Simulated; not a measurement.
The relaxed structure here is a generated cell of GaSb: the first start was made by placing the elements on the sites of a structure type, and the end was not matched to a known phase here, so it may be hypothetical. Known forms of GaSb include space group No. 216.

The end point of a relaxation of GaSb. Method: PBEsol (plane waves to 420 eV, PAW, scalar-relativistic).

```cif
data_Ga2Sb2
_chemical_formula_sum 'Ga2 Sb2'
_space_group_name_H-M_alt 'P 1'
_space_group_IT_number 1
_cell_length_a 4.51730
_cell_length_b 4.51730
_cell_length_c 4.68353
_cell_angle_alpha 90.000
_cell_angle_beta 90.000
_cell_angle_gamma 90.000
loop_
_space_group_symop_operation_xyz
  'x, y, z'
loop_
_atom_site_label
_atom_site_type_symbol
_atom_site_fract_x
_atom_site_fract_y
_atom_site_fract_z
_atom_site_occupancy
Ga1 Ga 0.50000 0.50000 0.50000 1
Ga2 Ga 0.00000 0.00000 0.50000 1
Sb1 Sb 0.50000 0.00000 0.14235 1
Sb2 Sb 0.00000 0.50000 0.85765 1
```

Problem. Find the space group and the Wyckoff positions (tolerance 0.01 Å).

Solution. Space group P4/nmm, origin choice 1 (No. 129); a = 4.517 Å, b = 4.517 Å, c = 4.684 Å, α = 90.00°, β = 90.00°, γ = 90.00°

```json
[
 {"atom": "Ga", "site": "2b", "symmetry": "-4m2", "x": "0.5000", "y": "0.5000", "z": "0.5000"},
 {"atom": "Sb", "site": "2c", "symmetry": "4mm", "x": "0.5000", "y": "0.0000", "z": "0.1423"}
]
```

Problem. Give the shortest distances between elements (the closest pairs, up to four, under 3.6 Å).

Solution. Ga–Sb 2.81 Å; Ga–Ga 3.19 Å; Sb–Sb 3.46 Å.

```yaml
volume_per_atom: 23.89 Å³
band_gap: no gap (metallic)
Density of states at the Fermi level: about 0.30 states/eV/atom (0.05 eV Fermi–Dirac broadening, 10×10×10 k-mesh)
```

No spin polarisation in the result.

The run could not lose the symmetry of its start, so the end can be a saddle point.

It was reached from a disturbed copy of a P4/mmm (No. 123) cell (AFLOW prototype AB_tP2_123_a_d (L1_0, as in CuAu)), against which it lies -0.10 eV/atom.
